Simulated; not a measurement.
**AgI: computed property card**

AgI:
```yaml
crystal:
  lattice:
    - [4.47316, 0.00000, 0.00000]
    - [-2.23658, 3.87387, 0.00000]
    - [0.00000, 0.00000, 14.96611]
  atoms:
    - { symbol: Ag, position: [0.00000, 0.00000, 0.32290] }
    - { symbol: Ag, position: [0.00000, 0.00000, 0.82290] }
    - { symbol: Ag, position: [0.66667, 0.33333, 0.42718] }
    - { symbol: Ag, position: [0.33333, 0.66667, 0.92718] }
    - { symbol: I, position: [0.00000, 0.00000, 0.01449] }
    - { symbol: I, position: [0.00000, 0.00000, 0.51449] }
    - { symbol: I, position: [0.66667, 0.33333, 0.23544] }
    - { symbol: I, position: [0.33333, 0.66667, 0.73544] }
```

Space group P6_3mc (No. 186); conventional cell a = 4.4732 Å, b = 4.4732 Å, c = 14.9661 Å, α = 90.00°, β = 90.00°, γ = 120.00°.

Method: r²SCAN+D4 (plane waves, PAW). The cell and atoms are relaxed at this level. Other levels are named where they apply.

### Cell and energy

| Item | Result |
|---|---|
| Volume per atom | 32.42 Å³ |
| Density | 6.01 g/cm³ |
| Formation energy from the elements (no fitted shifts) | -0.29 eV/atom |

### Electronic structure

| Item | Value |
|---|---|
| Band gap | 1.97 eV (direct) |
| Valence-band maximum | at Γ |
| Conduction-band minimum | at Γ |
| Electron effective mass | 0.20, 0.28, 0.28 mₑ (principal values) |
| Electron effective mass with spin–orbit coupling | 0.20, 0.28, 0.28 mₑ (principal values) |
| Hole effective mass, band 1 of 2 at the edge | 4.1 along x, 2.1 along z (mₑ) |
| Hole effective mass, band 2 of 2 at the edge | 0.27 along x, 2.1 along z (mₑ) |
| Hole effective mass with spin–orbit coupling | 0.40, 0.40, 1.9 mₑ (principal values) |
| HSE06 gap on the r²SCAN+D4 cell | 2.57 eV |
| Gap with spin–orbit coupling | 1.69 eV |

### Mechanics

| Item | Value |
|---|---|
| Bulk modulus (Birch–Murnaghan fit) | 15.8 GPa |
| Pressure derivative B′ | 10.3 |
| Elastic constants (relaxed ions, GPa) | C11 = 31.4, C12 = 20.0, C13 = 8.4, C33 = 22.6, C44 = 5.3 |
| Mechanical stability | stable (all eigenvalues of C positive) |
| Hill bulk and shear moduli | 16.9 and 6.3 GPa |
| Young's modulus | 16.8 GPa |
| Poisson's ratio | 0.34 |
| Debye temperature from the elastic constants | 107 K |

### Phonons

| Property | Value |
|---|---|
| Highest zone-centre frequency (without LO–TO term) | 132 cm⁻¹ |
| Zone-centre stability | no imaginary mode at Γ |
| Dynamical stability on the path | stable (no imaginary branch) |
| Zero-point energy | 13.7 meV/atom |
| Vibrational entropy at 300 K | 55.0 J/(K·mol of atoms) |

### Charges

| Quantity | Value |
|---|---|
| Bader charges | Ag +0.31 to +0.32, I -0.32 e |

The workflow started from a Materials Project entry (that database holds measured and hypothetical structures alike). Its sites differ from those of the usual phase in this space group: another stacking or structure type. The cell was relaxed with r²SCAN+D4 under the symmetry of its start. No spin polarisation was allowed. The references are the lowest solids computed at this level, not always the standard phases. Spin–orbit coupling is left out wherever it is not named.

Potentials: the earlier of the program's two PAW sets.
